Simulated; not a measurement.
# From formation energies to a reaction energy: MoW3

All numbers below come from DFT PBE, scalar-relativistic, plane waves, PAW. Settings: cutoff 420 eV, Γ-centred meshes spaced at most about 0.3 Å⁻¹, and about 0.25 Å⁻¹ or finer for metals (2π included), Gaussian smearing. No spin polarisation.

The zero of energy is the elements' standard structures at the same level; no fitted shifts are applied.

All energies are static (0 K, no zero-point motion). Spin–orbit coupling, which can matter for W, is left out.

A trial structure of MoW3 (reached from: Ho3Er type (Pm-3m); relaxed: space group Pm-3m (No. 221), a = 4.028 Å) has a formation energy of 0.474 eV/atom. At its composition the lowest mixture among the elements and 1 reference phase computed alike (others may be missing) consists of these:

```tsv
phase	source	ΔE_f (eV/atom)
W (solid)	element	0.000
MoW (Cmmm)	Materials Project	-0.002
```

Question: Write the balanced decomposition and find its energy per atom, per formula unit and per mole of formula units.

Answer: Balancing Mo and W gives MoW3 → 2 W + MoW. The left side holds 4 atoms, and the products take 2/4 (W) and 2/4 (MoW) of them. The mixture therefore lies at 2/4 × (0.000) + 2/4 × (-0.002) = -0.001 eV/atom. The reaction energy is -0.001 − (0.474) = -0.475 eV/atom. Times 4 atoms that is -1.900 eV per MoW3, and times 96.485 it is -183 kJ per mole of MoW3. Decomposition is downhill, so the trial structure is unstable against this mixture.
